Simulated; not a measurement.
Given:

SrGa$_{2}$H$_{2}$:
```yaml
crystal:
  lattice:
    - [4.37662, 0.00000, 0.00000]
    - [-2.18831, 3.79027, 0.00000]
    - [0.00000, 0.00000, 4.72242]
  atoms:
    - { symbol: Sr, position: [0.00000, 0.00000, 0.00000] }
    - { symbol: Ga, position: [0.33333, 0.66667, 0.46357] }
    - { symbol: Ga, position: [0.66667, 0.33333, 0.53643] }
    - { symbol: H, position: [0.33333, 0.66667, 0.10902] }
    - { symbol: H, position: [0.66667, 0.33333, 0.89098] }
```

This is the r²SCAN-relaxed structure.

Q: All from plane-wave PAW r²SCAN, unless another level is named. Give the electronic character.

A: no gap, with almost no states at the Fermi level (zero-gap or semimetallic).

Q: And the formation energy from the elements (no fitted shifts)?

A: -0.52 eV/atom.

Space group P-3m1. The first step of the workflow began from a Materials Project structure, measured or hypothetical; the Crystallography Open Database files this formula in space group No. 164, but the cells were not matched. Its standing as an ambient phase is unchecked. The r²SCAN relaxation kept the symmetry of its start; its stability against distortions is not shown here. The references are the lowest solids computed at this level, not always the standard phases (solids in place of the gases). Spin–orbit coupling is left out wherever it is not named.

Potentials: the later of the program's two PAW sets.
